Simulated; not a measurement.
A run. Input:

Input:
```yaml
crystal:
  lattice:
    - [-1.577778979, 1.577778979, 4.1483382207]
    - [1.577778979, -1.577778979, 4.1483382207]
    - [1.577778979, 1.577778979, -4.1483382207]
  atoms:
    - { symbol: Al, position: [0.3385379325, 0.3385379325, 0.0] }
    - { symbol: Al, position: [0.6614620675, 0.6614620675, 0.0] }
    - { symbol: Os, position: [0.0, 0.0, 0.0] }
kpoints:
  mp_grid: { grid: [12, 12, 12] }
basis: { xc_grid: 2 }
hamiltonian:
  xc: pbesol
  pseudopotentials: { kind: paw }
scf:
  occupations: { method: gaussian, width: 0.01 }
relax:
  f_tol: 0.002
  max_steps: 60
  cell: { stress_tol: 0.015 }
output: { eigenvalues: true }
```

Output (shortened):

```
basis.fft_grid_basis auto: the FFT boxes are laid along the combinations [[1, 0, 1], [0, 1, 1], [0, 0, 1]] of the cell's own vectors, 3.156, 3.156 and 4.710 Å …
Pseudopotential: Al, paw, valence charge 3
Pseudopotential: Os, paw, valence charge 16
Functional definition: PBEsol
Crystal: 3 atoms, lattice volume = 41.307 Å³
Basis set: ecut = 420 eV, 793 PW (Γ), FFT grids on a1+a3, a2+a3, a3, exchange–correlation on 48×48×64 points (8 copies of the dense FFT grid, shifted against one another)
Bands: 15, of which v1, the nominal top of the filled ones, is band 11 counted from 1 (10 counted from 0)
Symmetry: 16 space group operations
Space group: I4/mmm (ITA 139), of the structure as read, at distance tolerance 3.5e-5 Å
k-points: 163 of 1728
SCF iter   1: F=—  HF=-12301.746967 eV  |F-HF|=—  |Δ(HF+E_count)|=         —  Δρ=3.42e-3  dr2=3.11e-3  ethr=1.77e-3  ⟨swp⟩=5.9  Hψ=13686  notcnv=0
preconditioner: auto → none
SCF iter   2: F=—  HF=-12301.746457 eV  |F-HF|=—  |Δ(HF+E_count)|=   5.10e-4  Δρ=1.41e-3  dr2=4.26e-4  ethr=1.41e-5  ⟨swp⟩=2.3  Hψ=5056  notcnv=0
SCF iter   3: F=—  HF=-12301.746431 eV  |F-HF|=—  |Δ(HF+E_count)|=   2.64e-5  Δρ=1.84e-4  dr2=6.83e-6  ethr=1.93e-6  ⟨swp⟩=2.1  Hψ=3573  notcnv=0
SCF iter   4: F=—  HF=-12301.746408 eV  |F-HF|=—  |Δ(HF+E_count)|=   2.33e-5  Δρ=3.11e-5  dr2=2.93e-7  ethr=3.10e-8  ⟨swp⟩=2.4  Hψ=3914  notcnv=0
iter 5 did not close the SCF: its close was put off for the readings that it lacked (scf_convergence_deferred on its scf_iter line)
SCF iter   5: F=-12301.746407 eV  HF=-12301.746407 eV  |F-HF|=6.53e-10  |Δ(HF+E_count)|=   2.19e-8  Δρ=5.45e-6  dr2=4.44e-9  ethr=1.33e-9  ⟨swp⟩=2.1  Hψ=3538  notcnv=0
SCF iter   6: F=-12301.746407 eV  HF=-12301.746407 eV  |F-HF|=6.37e-11  |Δ(HF+E_count)|=   1.13e-9  Δρ=1.01e-6  dr2=1.19e-10  ethr=2.02e-11  ⟨swp⟩=1.8  Hψ=7164  notcnv=0
SCF 1 converged in 6 iterations: F = -12301.746407 eV  dr2 = 1.19e-10
relax step   1: F+E_penalty+E_count = -12301.74640749 eV  Δ(F+E_penalty+E_count) = +0.000e0 eV  max|allowed force component| = 3.669e-3 eV/Å  Δτ_max = 0.0000 Å  P = +0.023 GPa  Ω = 41.307 Å³  (6 SCF iters, dr2 threshold 1.00e-7 eV, accepted)
Crystal: 3 atoms, lattice volume = 41.313 Å³
iter 1 solved again at ethr=7.90e-10 eV; its pass at ethr=3.10e-3 eV (dr2=1.74e-7 eV) is discarded
SCF iter   1: F=—  HF=-12301.746428 eV  |F-HF|=—  |Δ(HF+E_count)|=         —  Δρ=1.43e-5  dr2=1.82e-7  ethr=7.90e-10  ⟨swp⟩=2.0  Hψ=14604  notcnv=0
preconditioner: auto → none
SCF iter   2: F=—  HF=-12301.746406 eV  |F-HF|=—  |Δ(HF+E_count)|=   2.21e-5  Δρ=4.67e-6  dr2=5.59e-9  ethr=7.90e-10  ⟨swp⟩=2.0  Hψ=3423  notcnv=0
iter 3 did not close the SCF: its close was put off for the readings that it lacked (scf_convergence_deferred on its scf_iter line)
SCF iter   3: F=-12301.746406 eV  HF=-12301.746406 eV  |F-HF|=1.44e-10  |Δ(HF+E_count)|=   1.41e-9  Δρ=1.62e-6  dr2=4.89e-10  ethr=2.54e-11  ⟨swp⟩=1.1  Hψ=2537  notcnv=0
iter 4 did not close the SCF: its close was put off for the readings that it lacked (scf_convergence_deferred on its scf_iter line)
SCF iter   4: F=-12301.746406 eV  HF=-12301.746406 eV  |F-HF|=7.28e-12  |Δ(HF+E_count)|=  1.07e-10  Δρ=8.34e-8  dr2=3.27e-12  ethr=2.22e-12  ⟨swp⟩=1.3  Hψ=2727  notcnv=0
iter 5 did not close the SCF: its close was put off for the readings that it lacked (scf_convergence_deferred on its scf_iter line)
SCF iter   5: F=-12301.746406 eV  HF=-12301.746406 eV  |F-HF|=1.82e-12  |Δ(HF+E_count)|=  5.46e-12  Δρ=2.65e-8  dr2=3.38e-13  ethr=1.00e-12  ⟨swp⟩=1.0  Hψ=2445  notcnv=0
iter 6 did not close the SCF: its close was put off for the readings that it lacked (scf_convergence_deferred on its scf_iter line)
SCF iter   6: F=-12301.746406 eV  HF=-12301.746406 eV  |F-HF|=0.00e0  |Δ(HF+E_count)|=  1.82e-12  Δρ=4.79e-9  dr2=4.27e-15  ethr=1.00e-12  ⟨swp⟩=1.0  Hψ=2445  notcnv=0
SCF iter   7: F=-12301.746406 eV  HF=-12301.746406 eV  |F-HF|=5.46e-12  |Δ(HF+E_count)|=    0.00e0  Δρ=4.43e-10  dr2=9.54e-17  ethr=1.00e-12  ⟨swp⟩=1.0  Hψ=5542  notcnv=0
SCF 2 converged in 7 iterations: F = -12301.746406 eV  dr2 = 9.54e-17
relax step   2: F+E_penalty+E_count = -12301.74640624 eV  Δ(F+E_penalty+E_count) = +1.258e-6 eV  max|allowed force component| = 3.187e-4 eV/Å  Δτ_max = 0.0002 Å  P = -0.009 GPa  Ω = 41.313 Å³  energy of the carried Pulay correction = -2.186e-6 eV  (7 SCF …
Crystal: 3 atoms, lattice volume = 41.311 Å³
iter 1 solved again at ethr=1.23e-10 eV; its pass at ethr=3.10e-3 eV (dr2=2.71e-8 eV) is discarded
SCF iter   1: F=—  HF=-12301.746429 eV  |F-HF|=—  |Δ(HF+E_count)|=         —  Δρ=7.22e-6  dr2=3.49e-8  ethr=1.23e-10  ⟨swp⟩=2.0  Hψ=14609  notcnv=0
preconditioner: auto → none
SCF iter   2: F=—  HF=-12301.746407 eV  |F-HF|=—  |Δ(HF+E_count)|=   2.21e-5  Δρ=1.95e-6  dr2=1.13e-9  ethr=1.23e-10  ⟨swp⟩=2.0  Hψ=3575  notcnv=0
iter 3 did not close the SCF: its close was put off for the readings that it lacked (scf_convergence_deferred on its scf_iter line)
SCF iter   3: F=-12301.746407 eV  HF=-12301.746407 eV  |F-HF|=3.64e-11  |Δ(HF+E_count)|=  4.04e-10  Δρ=5.33e-7  dr2=6.58e-11  ethr=5.15e-12  ⟨swp⟩=2.2  Hψ=3689  notcnv=0
iter 4 did not close the SCF: its close was put off for the readings that it lacked (scf_convergence_deferred on its scf_iter line)
SCF iter   4: F=-12301.746407 eV  HF=-12301.746407 eV  |F-HF|=1.82e-12  |Δ(HF+E_count)|=  2.36e-11  Δρ=6.28e-8  dr2=5.28e-13  ethr=1.00e-12  ⟨swp⟩=1.0  Hψ=2445  notcnv=0
iter 5 did not close the SCF: its close was put off for the readings that it lacked (scf_convergence_deferred on its scf_iter line)
SCF iter   5: F=-12301.746407 eV  HF=-12301.746407 eV  |F-HF|=0.00e0  |Δ(HF+E_count)|=  1.82e-12  Δρ=7.72e-9  dr2=1.09e-14  ethr=1.00e-12  ⟨swp⟩=1.0  Hψ=2445  notcnv=0
iter 6 did not close the SCF: its close was put off for the readings that it lacked (scf_convergence_deferred on its scf_iter line)
SCF iter   6: F=-12301.746407 eV  HF=-12301.746407 eV  |F-HF|=9.09e-12  |Δ(HF+E_count)|=  3.64e-12  Δρ=2.05e-9  dr2=1.92e-15  ethr=1.00e-12  ⟨swp⟩=1.0  Hψ=2445  notcnv=0
SCF iter   7: F=-12301.746407 eV  HF=-12301.746407 eV  |F-HF|=0.00e0  |Δ(HF+E_count)|=  5.46e-12  Δρ=4.22e-10  dr2=9.08e-17  ethr=1.00e-12  ⟨swp⟩=1.0  Hψ=5542  notcnv=0
SCF 3 converged in 7 iterations: F = -12301.746407 eV  dr2 = 9.08e-17
relax step   3: F+E_penalty+E_count = -12301.74640686 eV  Δ(F+E_penalty+E_count) = -6.264e-7 eV  max|allowed force component| = 1.532e-4 eV/Å  Δτ_max = 0.0000 Å  P = -0.001 GPa  Ω = 41.311 Å³  energy of the carried Pulay correction = -1.645e-6 eV  (7 SCF iters, accepted)
Crystal: 3 atoms, lattice volume = 41.311 Å³
iter 1 solved again at ethr=2.47e-8 eV; its pass at ethr=3.10e-3 eV (dr2=5.44e-6 eV) is discarded
SCF iter   1: F=—  HF=-12301.746431 eV  |F-HF|=—  |Δ(HF+E_count)|=         —  Δρ=9.98e-7  dr2=4.69e-10  ethr=2.47e-8  ⟨swp⟩=3.0  Hψ=20056  notcnv=0
preconditioner: auto → none
SCF iter   2: F=—  HF=-12301.746409 eV  |F-HF|=—  |Δ(HF+E_count)|=   2.20e-5  Δρ=6.40e-7  dr2=2.27e-10  ethr=2.13e-12  ⟨swp⟩=3.2  Hψ=5004  notcnv=0
SCF iter   3: F=—  HF=-12301.746409 eV  |F-HF|=—  |Δ(HF+E_count)|=  2.55e-11  Δρ=3.90e-7  dr2=7.33e-11  ethr=1.03e-12  ⟨swp⟩=1.0  Hψ=2445  notcnv=0
SCF iter   4: F=—  HF=-12301.746409 eV  |F-HF|=—  |Δ(HF+E_count)|=  1.09e-11  Δρ=1.21e-7  dr2=4.69e-12  ethr=1.00e-12  ⟨swp⟩=1.0  Hψ=2445  notcnv=0
iter 5 did not close the SCF: its close was put off for the readings that it lacked (scf_convergence_deferred on its scf_iter line)
SCF iter   5: F=-12301.746409 eV  HF=-12301.746409 eV  |F-HF|=1.27e-11  |Δ(HF+E_count)|=  3.64e-12  Δρ=4.59e-9  dr2=8.53e-15  ethr=1.00e-12  ⟨swp⟩=1.0  Hψ=2445  notcnv=0
iter 6 did not close the SCF: its close was put off for the readings that it lacked (scf_convergence_deferred on its scf_iter line)
SCF iter   6: F=-12301.746409 eV  HF=-12301.746409 eV  |F-HF|=1.82e-12  |Δ(HF+E_count)|=  7.28e-12  Δρ=1.99e-9  dr2=6.63e-16  ethr=1.00e-12  ⟨swp⟩=1.0  Hψ=2445  notcnv=0
iter 7 did not close the SCF: its close was put off for the readings that it lacked (scf_convergence_deferred on its scf_iter line)
SCF iter   7: F=-12301.746409 eV  HF=-12301.746409 eV  |F-HF|=7.28e-12  |Δ(HF+E_count)|=  7.28e-12  Δρ=1.07e-9  dr2=2.13e-16  ethr=1.00e-12  ⟨swp⟩=1.0  Hψ=2445  notcnv=0
iter 8 did not close the SCF: its close was put off for the readings that it lacked (scf_convergence_deferred on its scf_iter line)
SCF iter   8: F=-12301.746409 eV  HF=-12301.746409 eV  |F-HF|=3.64e-12  |Δ(HF+E_count)|=  3.64e-12  Δρ=1.04e-9  dr2=6.55e-16  ethr=1.00e-12  ⟨swp⟩=1.0  Hψ=2445  notcnv=0  recentre
SCF iter   9: F=-12301.746409 eV  HF=-12301.746409 eV  |F-HF|=3.64e-12  |Δ(HF+E_count)|=    0.00e0  Δρ=4.80e-10  dr2=1.06e-16  ethr=1.00e-12  ⟨swp⟩=1.1  Hψ=5558  notcnv=0
SCF 4 converged in 9 iterations: F = -12301.746409 eV  dr2 = 1.06e-16
relax step   4: F+E_penalty+E_count = -12301.74640885 eV  Δ(F+E_penalty+E_count) = -1.991e-6 eV  max|allowed force component| = 1.518e-4 eV/Å  Δτ_max = 0.0000 Å  P = -0.001 GPa  Ω = 41.311 Å³  stress off target by 1.44e-3 GPa  SCF on the basis re-selected at …
basis re-selected at this cell: Δ(F+E_penalty+E_count) = -1.991e-6 eV, ΔP = +0.000 GPa vs the last step
the relaxation is at rest under the 16 symmetry operations that the run kept from its start: a minimum is not shown …
SCF converged after 9 iterations
Stability not checked: this state was not tested for a lower state beside it, because too few of the mixer's solves of this state at the end of the SCF gave a …
Free energy (F): -12301.746409 eV
Harris-Foulkes:  -12301.746409 eV  (|F-HF|=3.64e-12)
Internal energy: -12301.746409 eV  (E = F + TS)
E sigma→0 (E₀):  -12301.746409 eV
Fermi energy:    14.998394 eV
--- Per-component energies (eV) ---
  E_band       = -173.264571
  E_kinetic    = 615.412578
  E_local      = -1600.263011  (includes V_loc(G=0)·N_el)
  E_nonlocal   = 21.756152
  E_hartree    = 678.035614
  E_xc         = -346.993535
  E_vxc        = -345.871427  (∫ρ·V_xc dr)
  E_paw        = -9790.239265  (= ΣΔE_a)
  E_vpaw       = -220.370026  (= ΣTr[D̂ρ^β])
  E_aug_tail   = -0.000064  (compensation charges beyond the density's cutoff)
  E_ewald      = -1879.741089
  E_core_change = 0.286211  (= ΣΔE_core)
  E_smearing   =  0.000000  (= −TS)
  E_closure    =  0.000000  (closes the sum)
  Σ components = -12301.746409   (vs F -12301.746409, Δ=0.00e0)
  [band-id]    e_kinetic+e_local+e_nonlocal+2·e_hartree+e_vxc+e_vpaw+e_augmentation_tail = -173.264570   (vs E_band -173.264571, Δ=4.48e-7)
--- Forces (eV/Å), atoms counted from 1 ---
  atom   1  Al     0.00000000     0.00000000    -0.00015180
  atom   2  Al     0.00000000     0.00000000     0.00015180
  atom   3  Os     0.00000000     0.00000000     0.00000000
  max |Σ_I F_I| component: 4.51e-17 eV/Å
--- Stress (GPa, compression-positive) ---
       -0.001443       0.000000       0.000000
        0.000000      -0.001443       0.000000
        0.000000       0.000000      -0.001040
  P = ⅓ Tr σ = -0.0013 GPa (-0.013 kbar)
--- Band table (eV; the first three rows and the last of 163) ---
  k-point 0: bands = ["-70.9512", "-30.4190", "-30.4190", "-30.2821", "3.3121", "9.0585", "10.7438", "12.8072", "12.8072", "12.9664", "14.1332", "17.9594", "19.2434", "20.4764", "20.4764"]
  k-point 1: bands = ["-70.9506", "-30.4269", "-30.4264", "-30.2806", "3.5510", "9.2652", "10.8550", "12.0336", "12.4525", "13.7437", "13.8733", "17.9049", "18.9917", "20.0018", "20.1720"]
  k-point 2: bands = ["-70.9492", "-30.4480", "-30.4466", "-30.2764", "4.2476", "9.8293", "11.1922", "11.4315", "11.6474", "12.7573", "14.6965", "17.7729", "18.5952", "19.1436", "19.4824"]
  k-point 162: bands = ["-70.9511", "-30.4192", "-30.4192", "-30.2845", "5.4672", "5.7794", "10.5421", "12.0926", "13.4357", "13.4357", "14.1764", "17.5532", "17.5532", "21.3436", "21.6148"]
--- Relaxed structure (3 steps of the walk, 3 accepted, 1 SCFs on fresh bases) ---
  F+E_penalty+E_count = -12301.74640885 eV   max|allowed force component| = 1.518e-4 eV/Å   (the final SCF, on the basis selected at the relaxed cell)
  cell:  # Å, volume = 41.3114 Å³
    - [-1.5778810156566108, 1.5778810156566108, 4.148219444330373]
    - [1.5778810156566108, -1.5778810156566108, 4.148219444330373]
    - [1.5778810156566108, 1.5778810156566108, -4.148219444330373]
  atoms:
    - { symbol: Al, position: [0.3385154746822656, 0.3385154746822656, 0.0] }
    - { symbol: Al, position: [0.6614845253177344, 0.6614845253177344, 0.0] }
    - { symbol: Os, position: [0.0, 0.0, 0.0] }
```

Cost: around 21 core-seconds (rough) on shared cores.

The first step of the workflow began from a Materials Project structure, measured or hypothetical; the Crystallography Open Database copy checked does not list it. Whether it is the stable phase at ambient conditions was not checked. The cell was relaxed with PBEsol under the symmetry of its start; its stability against distortions is not shown here. The run is not spin-polarised. Scalar-relativistic: spin–orbit coupling is off unless named, which matters more the heavier the elements.

Potentials: the later of the program's two PAW sets.

The program is a plane-wave DFT code.
